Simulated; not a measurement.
SiO$_{2}$ (space group P6_3/mmc)

```xyz
12
Lattice="5.2346 0.0000 0.0000 -2.6173 4.5333 0.0000 0.0000 0.0000 8.5403" Properties=species:S:1:pos:R:3 pbc="T T T"
Si     2.6173     1.5111     8.0073
Si     0.0000     3.0222     0.5330
Si     0.0000     3.0222     3.7372
Si     2.6173     1.5111     4.8031
O     -1.3087     2.2666     0.0000
O      2.6173     0.0000     4.2702
O      1.3087     2.2666     0.0000
O     -1.3087     2.2666     4.2702
O      2.6173     0.0000     0.0000
O      1.3087     2.2666     4.2702
O      2.6173     1.5111     6.4052
O      0.0000     3.0222     2.1351
```

This relaxed cell (volume V₀) is scaled evenly in all directions, its shape held. The atoms relax within the cell's symmetry.

All values below come from r2SCAN (plane waves to 500 eV, PAW, scalar-relativistic). k mesh 6×6×3 (Γ-centred), Fermi-Dirac smearing 0.05 eV. E stands for the smeared free energy. Compression counts positive. With the shape held, the modulus is that of even scaling; a crystal free to change shape is softer. SiO2 was relaxed with its symmetry unable to fall. This is one of several known forms of SiO2; the measured ambient cells at hand have space group No. 92 or 136 or 152 or 180. ΔE is measured from the relaxed starting cell.

```csv
V (Å³/atom),ΔE (meV/atom)
15.200,98.6
15.537,60.9
15.875,33.1
16.213,14.2
16.551,3.4
16.888,0.0
17.226,3.2
17.564,12.5
17.902,27.2
18.240,46.8
18.577,withheld
```

Task: Fit a third-order Birch-Murnaghan form (E₀, V₀, B₀, B₀′ free) to the given rows and predict ΔE at V = 18.577.

Result: Least squares on the 10 given rows: ΔE = E₀ + (9V₀B₀/16)·y²·[2 + (B₀′ − 4)y], y = (V₀/V)^(2/3) − 1, with V₀ = 16.888 Å³/atom, B₀ = 157.4 GPa (160.2 GPa = 1 eV/Å³; the term in eV is multiplied by 1000), B₀′ = 3.96, E₀ = 0.01 meV/atom; root-mean-square residual 0.02 meV/atom. At 18.577 the fit gives 70.9 meV/atom; the calculation gives 70.9 meV/atom, the same to the digits shown. For the pressure the fit gives -12.4 GPa against the computed -12.4 GPa.

(A scan under strain: stresses follow from slopes of the energy per volume, elastic moduli from its curvatures.)
